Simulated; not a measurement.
Consider the following.

PbTe (rock salt)

```
CELL_PARAMETERS angstrom
      0.00000     6.37986     6.37986
      3.18993     0.00000     3.18993
      3.18993     3.18993     0.00000
ATOMIC_POSITIONS crystal
  Te 0.25000 0.50000 0.50000
  Te 0.75000 0.50000 0.50000
  Pb 0.00000 0.00000 0.00000
  Pb 0.50000 0.00000 0.00000
```

The atoms are displaced by Q × the pattern below (from a DFPT mode at L = (0.5, 0.0, 0.0), largest move 1; Q in Å), at fixed cell. It is one choice among 2 degenerate patterns. (q is in reciprocal vectors of the primitive cell; the cell shown is doubled to hold the pattern.)

```tsv
atom	x	y	z
Te1	-0.285	0.520	-0.805
Te2	0.285	-0.520	0.805
```

Atoms not listed stay in place.

Computed with LDA (plane waves to 420 eV, PAW, scalar-relativistic). k mesh 9×9×9 (Γ-centred), Fermi-Dirac smearing 0.05 eV. The energy includes the smearing's −TS. PbTe was relaxed with its symmetry unable to fall. Spin-orbit coupling is left out, though Pb and Te are heavy. The relaxation of PbTe began in Pnma and ended in this group. The zero of ΔE is the undisplaced structure.

The scan covers Q from -0.280 to 0.280 Å in 13 points.

Which space group does the distorted structure have?

P-1 (No. 2), lowered from Fm-3m.

Is this a single well or a double well?

A single well with its minimum at or next to zero displacement.

What is the energy change at Q = 0.280 Å?

374 meV/cell.

What harmonic wavenumber does the curvature at Q = 0 give?

100 cm⁻¹.

(A displaced cell: forces are minus the slopes of the energy, force constants its curvatures, and phonons follow from these.)
